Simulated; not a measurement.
ZrSiO$_{4}$ in space group I4_1/amd (No. 141; Zr on 4a, Si on 4b, O on 16h) under volume change, DFT-r²SCAN with PAW potentials, shape and atoms relaxed at each volume.

```csv
V (Å³/atom),E − E(relaxed) (meV/atom),P (GPa),gap on the k-mesh (eV)
9.962,74.3,26.39,5.83
10.291,31.0,16.07,5.63
10.619,7.3,7.34,5.44
10.947,0.0,0.00,5.25
11.276,6.4,-6.10,5.06
11.604,24.2,-11.08,4.89
11.933,51.2,-15.04,4.71
```

What does a third-order Birch–Murnaghan fit give for V₀, B₀ and B′?

V₀ = 10.95 Å³/atom, B₀ = 220 GPa, B′ = 5.2.

How does the gap respond to pressure near equilibrium?

dE_g/d ln V ≈ -6.2 eV, so dE_g/dP = −(dE_g/d ln V)/B₀ ≈ 28 meV/GPa (for the gap sampled on this mesh).

Symmetry was held in the r²SCAN relaxation; of distortions, only those at the zone centre were tested. No spin polarisation was allowed. Scalar-relativistic: spin–orbit coupling is off unless named, which matters more the heavier the elements.

Potentials: the later of the program's two PAW sets.
